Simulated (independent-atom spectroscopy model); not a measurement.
BaMnP₂O₇: ion backscattering

Material: BaMnP₂O₇, density 4.178 g/cm³ (from a DFT-relaxed cell). Simulated ion backscattering from a thin film (Rutherford cross sections with L'Ecuyer screening, mean atomic weights, no energy loss or resonances); ideal resolution, and atoms about as light as the ion give no peak.

Conditions: 1.5 MeV ⁴He ions, scattering angle 170°.

```tsv
energy (keV)	assignment	relative intensity	kinematic factor	cross section (b/sr)
544	O	12.8	0.3625	0.132
895	P	14.1	0.5970	0.508
1123	Mn	19.9	0.7485	1.44
1336	Ba	100.0	0.8907	7.22
```

Q: How do the shares of the listed intensity compare with the atomic fractions?

A: Ba: 68.1 % of the intensity, 9.1 % of the atoms; Mn: 13.6 % of the intensity, 9.1 % of the atoms; P: 9.6 % of the intensity, 18.2 % of the atoms; O: 8.7 % of the intensity, 63.6 % of the atoms. The Rutherford cross section grows roughly as Z².
